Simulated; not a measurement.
SiRu:
```xyz
8
Lattice="4.7366 0.0000 0.0000 0.0000 4.7366 0.0000 0.0000 0.0000 4.7366" Properties=species:S:1:pos:R:3 pbc="T T T"
Si     0.7699     1.5984     3.1382
Si     1.5984     3.1382     0.7699
Si     3.1382     0.7699     1.5984
Si     3.9667     3.9667     3.9667
Ru     4.1254     2.9794     1.7571
Ru     2.9794     1.7571     4.1254
Ru     1.7571     4.1254     2.9794
Ru     0.6111     0.6111     0.6111
```

Relaxed with PBE. Special points in fractions of this cell's reciprocal vectors: Γ (0.000, 0.000, 0.000); X (0.000, 0.500, 0.000); M (0.500, 0.500, 0.000); R (0.500, 0.500, 0.500); X1 (0.500, 0.000, 0.000).

Problem. List the band energies nearest the valence-band maximum at these points for PBE with spin–orbit coupling in a plane-wave PAW code.

Solution. In eV from the valence-band maximum; about four levels below and three above (degenerate sets whole), none deeper than 8.9 eV; points with the same levels are listed once.

| k | below | above |
|---|---|---|
| Γ | -0.34 -0.34 -0.34 -0.34 | 0.89 0.89 0.99 0.99 0.99 0.99 |
| X | -0.24 -0.24 -0.13 -0.13 | 0.21 0.21 0.30 0.30 |
| M | -0.86 -0.86 -0.86 -0.86 | 0.98 0.98 0.98 0.98 |
| R | -1.11 -1.11 -1.11 -1.11 -1.11 -1.11 -0.95 -0.95 | 0.61 0.61 0.66 0.66 0.66 0.66 0.66 0.66 |

Space group P2_13. The PBE relaxation kept the symmetry of its start. No spin polarisation was allowed.

Potentials: the earlier of the program's two PAW sets.
